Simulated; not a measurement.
Level of theory: DFT PBE, scalar-relativistic, plane waves, PAW.

Plane waves to 420 eV, a k mesh through Γ of 8×8×10 on the computed 4-atom cell and Gaussian smearing (0.01 eV); no spin polarisation.

Structure with the computed forces (eV/Å) in the last three columns:

```xyz
4
Lattice="2.3279 -5.3954 0.0000 2.3279 5.3954 0.0000 0.0000 0.0000 3.8049" Properties=species:S:1:pos:R:3:forces:R:3 pbc="T T T" pressure_GPa=-3.92
Ba    2.3279    4.1759    0.9512    0.0000   -1.5820    0.0000
Ba    2.3279   -4.1759    2.8537    0.0000    1.5820    0.0000
C     2.3279    0.7088    0.9512    0.0000   -1.2920    0.0000
C     2.3279   -0.7088    2.8537    0.0000    1.2920    0.0000
```

Stress tensor (GPa, compression positive):

```
-10.97   0.00   0.00
  0.00   0.19   0.00
  0.00   0.00  -0.99
```

 The smearing is narrow for a metal on this mesh.

The PBE single point behind this (4 atoms in its input) needed 7 s (wall time) on one thread (processor not recorded). The program was a development build.
